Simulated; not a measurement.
CoPdN₂:
```
CoPdN2
1.0
    1.38179     0.79777     6.00798
   -1.38179     0.79777     6.00798
    0.00000    -1.59555     6.00798
Co Pd N
1 1 2
Direct
  0.50000   0.50000   0.50000
  0.00000   0.00000   0.00000
  0.89100   0.89100   0.89100
  0.10900   0.10900   0.10900
```
The run is spin-polarised; directions of the spins, atom by atom: ↑ 0 0 0.

This is the r²SCAN-relaxed structure.

### Question
All from plane-wave PAW r²SCAN, unless another level is named. Give the electronic character.

### Answer
metallic (no gap).

### Question
Predict the density of states at the Fermi level.

### Answer
0.58 states/eV per atom (mean over ±0.08 eV).

### Question
What about the formation energy from the elements (no fitted shifts)?

### Answer
0.44 eV/atom.

Space group R-3m. The start of the workflow was typed in or built on a structure type; neither database checked (COD, Materials Project) lists it. Its standing as an ambient phase is unchecked. The cell was relaxed with r²SCAN under the symmetry of its start; whether a distortion lowers the energy is not shown. Spin order of the final state: ferromagnetic, the only order run, not a proven ground state. Its formation energy is positive at this level, so the cell may be metastable or incomplete. Other orbital occupations within this spin state were not tried. No Hubbard U is applied. The references are the lowest solids computed at this level, not always the standard phases (solids in place of the gases). Scalar-relativistic: spin–orbit coupling is off unless named, which matters more the heavier the elements.

Potentials: the earlier of the program's two PAW sets. The files were generated under PBE; for other functionals the program regenerates the frozen cores, and for LDA and PBEsol the local potential too.
